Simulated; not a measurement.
## antiAuCu3-structured Pa₃Hg

Level of theory: DFT, PBEsol, scalar-relativistic, collinear spin; plane waves to 420 eV with PAW datasets, Γ-centred 8×8×8 mesh, 0.05 eV Gaussian smearing. The datasets are the program's generated set soft_2.

```cif
data_structure
_symmetry_space_group_name_H-M 'P 1'
_symmetry_Int_Tables_number 1
_cell_length_a 4.5475
_cell_length_b 4.5475
_cell_length_c 4.5475
_cell_angle_alpha 90.000
_cell_angle_beta 90.000
_cell_angle_gamma 90.000
_cell_volume 94.04
loop_
_atom_site_label
_atom_site_type_symbol
_atom_site_fract_x
_atom_site_fract_y
_atom_site_fract_z
_atom_site_occupancy
Pa1 Pa 0.00000 0.50000 0.50000 1
Pa2 Pa 0.50000 0.50000 0.00000 1
Pa3 Pa 0.50000 0.00000 0.50000 1
Hg1 Hg 0.00000 0.00000 0.00000 1
```

The cell came from substitution into a structure type; no database entry of this phase was matched, which doesn't show that none exists.

Magnetic state: non-magnetic, site spin moments none.

Problem. Which orbitals carry the states at the Fermi level, and how many states are there?

Solution. Within 0.1 eV of it: Pa 5f 73 %, Pa 6d 22 % (shares among the projected shells; no valence p shell of Pa is among them). The density of states at the Fermi level is about 9.3 states/eV per cell, averaged over 0.3 eV.

Density of states (tetrahedra, averaged over 0.4 eV; states/eV per cell of 4 atoms; energy in eV from the Fermi level; projections on Löwdin-orthogonalised atomic orbitals, summed over sites):

```tsv
E	total	Pa 5f up	Pa 5f down	Pa 6d down	Pa 6d up	Pa 7s
-5.65	1.5	0.0	0.0	0.3	0.3	0.2
-5.25	2.0	0.1	0.1	0.3	0.3	0.1
-4.85	0.0	0.0	0.0	0.0	0.0	0.0
-4.45	0.0	0.0	0.0	0.0	0.0	0.0
-4.05	0.1	0.0	0.0	0.0	0.0	0.0
-3.65	0.2	0.0	0.0	0.1	0.1	0.0
-3.25	0.8	0.0	0.0	0.2	0.2	0.2
-2.85	1.8	0.1	0.1	0.5	0.5	0.5
-2.45	2.0	0.1	0.1	0.6	0.6	0.3
-2.05	3.5	0.3	0.3	1.1	1.1	0.3
-1.65	5.1	0.4	0.4	1.7	1.7	0.4
-1.25	5.9	0.5	0.5	2.0	2.0	0.4
-0.85	6.0	1.0	1.0	1.7	1.7	0.2
-0.45	7.1	1.9	1.9	1.4	1.4	0.2
-0.05	8.7	3.1	3.1	1.0	1.0	0.2
0.35	10.7	4.2	4.2	0.9	0.9	0.2
0.75	18.0	8.0	8.0	0.8	0.8	0.1
1.15	16.3	6.9	6.9	1.0	1.0	0.2
1.55	14.0	6.3	6.3	0.5	0.5	0.1
1.95	21.8	9.8	9.8	0.9	0.9	0.1
2.35	11.0	4.5	4.5	0.8	0.8	0.1
2.75	5.4	1.5	1.5	0.9	0.9	0.2
3.15	3.7	0.9	0.9	0.8	0.8	0.1
3.55	4.3	0.8	0.8	1.1	1.1	0.3
3.95	3.5	0.5	0.5	1.0	1.0	0.3
4.35	1.6	0.2	0.2	0.5	0.5	0.1
4.75	4.0	0.3	0.3	1.5	1.5	0.1
5.15	5.0	0.3	0.3	1.9	1.9	0.2
```

The calculation's cell holds 59 valence electrons, an odd number. Without magnetic order each band takes two, so one stays part-filled and the crystal must be a metal. (Only strong correlation, outside this picture, could make a Mott insulator of it.)

Spin–orbit coupling, which matters for such heavy elements, is left out. The starting moments died out; a magnetic state reached from other starts isn't excluded.

Run time: the run behind this (4 atoms in its input, 2 SCF iterations) took 28 s of wall time on 4 threads (processor not recorded). The program was a development build.
